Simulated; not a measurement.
SnSe:
```xyz
4
Lattice="1.9847 -5.5587 0.0000 1.9847 5.5587 0.0000 0.0000 0.0000 6.2169" Properties=species:S:1:pos:R:3 pbc="T T T"
Sn     1.9847     3.7986     1.5542
Sn     1.9847    -3.7986     4.6627
Se     1.9847    -3.6706     1.5542
Se     1.9847     3.6706     4.6627
```

Relaxed with PBE+D3(BJ).

Q: Map the electron localisation function on the plane through (0.158, 0.842, 0.250) spanned by u = [1, 1, 0] and v = [1, -1, 0] in lattice vectors, from the unnamed program at the PBE+D3(BJ) level (PAW).

A: x is the fraction of u, y of v (the angle between them is 90°; rows are the nearest grid lines); atoms in the plane: Sn at (0.00, 0.00), Sn at (0.50, 0.50), Se at (0.00, 0.67), Se at (0.50, 0.17).
```
|   .-=--::.::--=-.   |
|..-=++++:. .:++++=-..|
|==+++**+:   :+**+++==|
|****+=-.     .-=+****|
|.....           .....|
|@@@%#*=:     :=*#%@@@|
|@@@@@%*=.   .=*%@@@@@|
|=+#@@@%*-. .-*%@@@#+=|
|:-*%@@%*-:.:-*%@@%*-:|
|%%@@%#+-:::::-+#%@@%%|
|%%%%#+---------+#%%%%|
|-------:     :-------|
|..:====:     :====:..|
|  :+**+++===+++**+:  |
|  .=*##**+++**##*=.  |
|     ..:::::::..     |
|    .:-=++*++=-:.    |
|  .=*%@@@@@@@@@%*=.  |
|  :+%%@@@@%@@@@%%+:  |
|..-*%@@%+:.:+%@@%*-..|
|::-+#@@@%#*#%@@@#+-::|
|-----+#%%%%%%%#+-----|
|..:---=+*****+=---:..|
|   .-=--::.::--=-.   |
```
Scale: ten equal steps from 0.001 (start of ' ') to 0.842 (end of '@'), in the order ' .:-=+*#%@'; x runs from 0.000 to 1.00, y from 0.000 (bottom) to 1.00 (top).

The density is the valence pseudo-density with augmentation charge, so density and ELF within about 1 Å of a nucleus are not all-electron values.

Space group Cmcm. This is a known high-temperature phase of the composition, computed here at zero pressure and temperature. The PBE+D3(BJ) relaxation kept the symmetry of its start. At this level the phase is dynamically unstable (imaginary phonons). Spin–orbit coupling is left out wherever it is not named.

Potentials: the later of the program's two PAW sets.
